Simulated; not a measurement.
```yaml
crystal:
  lattice:
    - [0.0, 2.9701767288, 2.9701767288]
    - [2.9701767288, 0.0, 2.9701767288]
    - [2.9701767288, 2.9701767288, 0.0]
  atoms:
    - { symbol: Ac, position: [0.5, 0.5, 0.5] }
    - { symbol: B, position: [0.0, 0.0, 0.0] }
basis:
  ecutwfc: 600
  ecutrho_ratio: 5
kpoints:
  mp_grid: { grid: [10, 10, 10] }
hamiltonian:
  xc: pbesol
scf:
  occupations: { method: gaussian, width: 0.05 }
output:
  forces: true
  stress: true
  eigenvalues: true
```

Question: What does this input ask for?

Answer: It asks for a single-point calculation of AcB with PBEsol (scalar-relativistic), a cutoff of 600 eV (density cutoff 5 times that), a Γ-centred 10×10×10 mesh and Gaussian smearing of 0.05 eV, without spin polarisation. Forces, stress and eigenvalues are wanted.

Question: How large is the problem?

Answer: 24 valence electrons, 1807 plane waves at Γ, 48 symmetry operations and 47 irreducible k-points; it took 7 SCF iterations in all.

This is a trial structure made by placing the elements on a prototype's sites, so it needn't be the stable form.

Timing: the PBEsol single point behind this (2 atoms in its input) took 2.4 s of wall time on 4 threads (processor not recorded). The program was a development build.
